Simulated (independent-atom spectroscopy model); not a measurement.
## X-ray fluorescence of HoAl₃C₃

Material: HoAl₃C₃, density 5.407 g/cm³ (from a DFT-relaxed cell). Calculated with the Sherman equation for a thick sample under monochromatic light: primary fluorescence only, ideal detector. Only a fixed set of main lines is modelled (Kα, Kβ; from Sc Lℓ, Lη, Lα, Lβ1-4,6,15, Lγ1-3; from Gd Mα and Mβ, which are rough), and Siegbahn partners within 80 eV are merged at their weighted mean. Lines under 1 keV or 0.3 % are left out.

Conditions: 17.479 keV photons, incidence 30°, take-off 60° from the surface.

| energy (keV) | assignment | relative intensity | depth (μm) |
| --- | --- | --- | --- |
| 1.348 | Ho Mα1,2 | 2.1 | 1.3 |
| 1.388 | Ho Mβ | 0.35 | 0.58 |
| 5.943 | Ho Lℓ | 3.4 | 6.0 |
| 6.716 | Ho Lα1,2 | 100.0 | 7.4 |
| 6.790 | Ho Lη | 1.7 | 7.6 |
| 7.471 | Ho Lβ4 | 14.7 | 8.8 |
| 7.526 | Ho Lβ1 | 75.3 | 8.9 |
| 7.635 | Ho Lβ6 | 1.2 | 9.1 |
| 7.653 | Ho Lβ3 | 21.1 | 9.2 |
| 7.910 | Ho Lβ2,15 | 21.9 | 9.6 |
| 8.757 | Ho Lγ1 | 9.8 | 6.6 |
| 9.072 | Ho Lγ2,3 | 5.6 | 5.7 |

The depth is the 1/e sampling depth of each line in this geometry.

No peak is listed for Al, C: its lines are not excited, lie outside the range or fall under the cut.
